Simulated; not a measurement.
The cell whose phonons are given is a generated cell of Mg: the first start was made by placing the elements on the sites of a structure type, and the end was not matched to a known phase here, so it may be hypothetical. Known forms of Mg include space group No. 194.

Phonons of a relaxed structure of Mg by density-functional perturbation theory (low response-accuracy setting, no LO–TO term) at Γ and zone-boundary points with q components 0 or ½ of the primitive reciprocal vectors. Computed with PBEsol (plane waves to 420 eV, PAW, scalar-relativistic). Γ-centred k-mesh 18×18×18, Fermi–Dirac smearing 0.05 eV. The values are rounded to 5 cm⁻¹; in metals and narrow-gap cells they move by 10 % and more with mesh and smearing.

```
CELL_PARAMETERS angstrom
     -1.77789     1.77789     1.77789
      1.77789    -1.77789     1.77789
      1.77789     1.77789    -1.77789
ATOMIC_POSITIONS crystal
  Mg 0.00000 0.00000 0.00000
```

Space group Im-3m (No. 229), bcc (W type).

### Question
Is this structure dynamically stable at those wavevectors?

### Answer
It is dynamically unstable: imaginary modes at N (½, 0, 0) (30i cm⁻¹).

### Question
Give the phonon wavenumbers.

### Answer
```
q            wavenumbers (cm⁻¹; i marks imaginary)
-----------  -------------------------------------
Γ                                           0 (×3)
N (½, 0, 0)                          30i, 185, 255
H (½, ½, ½)                               240 (×3)
```

### Question
The atoms are displaced along the most unstable mode at N (½, 0, 0) (largest move 0.15 Å) and cell and atoms are relaxed. What results?

### Answer
The pattern moves Mg by 1.00 (largest amplitude of each element, relative to the largest of all) and lowers the symmetry to Cmcm (No. 63) in a cell of 2 atoms. On relaxation it does not go back: it reaches P6₃/mmc (No. 194), hcp (Mg type), 0.03 eV/atom below the parent; volume +0.2 %.

Space group P6₃/mmc (No. 194); a = b = 3.166 Å, c = 5.189 Å, α = β = 90.00°, γ = 120.00°

```csv
atom,site,symmetry,x,y,z
Mg,2d,-6m2,0.6667,0.3333,0.2500
```

No spin polarisation in the result.
